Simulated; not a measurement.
Computed properties of K2PdBr4

K₂PdBr₄:
```
K2PdBr4
1.0
    7.34303     0.00000     0.00000
    0.00000     7.34303     0.00000
    0.00000     0.00000     4.29339
K Pd Br
2 1 4
Direct
  0.00000   0.50000   0.50000
  0.50000   0.00000   0.50000
  0.00000   0.00000   0.00000
  0.76578   0.76578   0.00000
  0.23422   0.23422   0.00000
  0.23422   0.76578   0.00000
  0.76578   0.23422   0.00000
```

Space group P4/mmm (No. 123); conventional cell a = b = 7.3430 Å, c = 4.2934 Å, α = β = γ = 90.00°.

Method: DFT-PBEsol with PAW potentials. Structure relaxed to zero pressure with the same functional. Other levels are named where they apply.

### Cell and energy

Volume per atom: 33.07 Å³
Density: 3.62 g/cm³
Formation energy from the elements (no fitted shifts): -1.16 eV/atom

### Electronic structure

- Band gap = 1.18 eV (indirect)
- Valence-band maximum = at X
- Conduction-band minimum = at M
- Smallest direct gap on the standard path = 1.21 eV
- Electron effective mass = 0.52, 0.52, 5.4 mₑ (principal values)
- Electron effective mass with spin–orbit coupling = 0.52, 0.52, 5.6 mₑ (principal values)
- Hole effective mass = 1.8, 3.8, 9.3 mₑ (principal values)
- Hole effective mass with spin–orbit coupling = 1.6, 4.8, 4.8 mₑ (principal values)
- HSE06 gap on the PBEsol cell = 2.61 eV
- Gap with spin–orbit coupling = 1.09 eV

### Mechanics

* **Bulk modulus (Birch–Murnaghan fit)**: 12.2 GPa
* **Pressure derivative B′**: 5.6
* **Elastic constants (relaxed ions, GPa)**: C11 = 27.0, C12 = 4.7, C13 = 6.4, C33 = 20.3, C44 = 6.0, C66 = 5.2
* **Mechanical stability**: stable (all eigenvalues of C positive)
* **Hill bulk and shear moduli**: 12.1 and 7.0 GPa
* **Young's modulus**: 17.6 GPa
* **Poisson's ratio**: 0.26
* **Debye temperature from the elastic constants**: 143 K

### Dielectric response

Electronic dielectric constant ε∞ (DFPT): 3.47 (xx = yy), 2.63 (zz)
Born charges (a third of the trace): K +1.18, Pd +0.43, Br -0.70 e

### Charges

- Bader charges: K +0.83, Pd +0.34, Br -0.50 e

The first step of the workflow began from a Materials Project structure, measured or hypothetical; the Crystallography Open Database files this formula in space group No. 123, but the cells were not matched. Whether it is the stable phase at ambient conditions was not checked. The cell was relaxed with PBEsol under the symmetry of its start; whether a distortion lowers the energy is not shown. The run is not spin-polarised. The references are the lowest solids computed at this level, not always the standard phases. Spin–orbit coupling is left out wherever it is not named.

Potentials: the later of the program's two PAW sets.
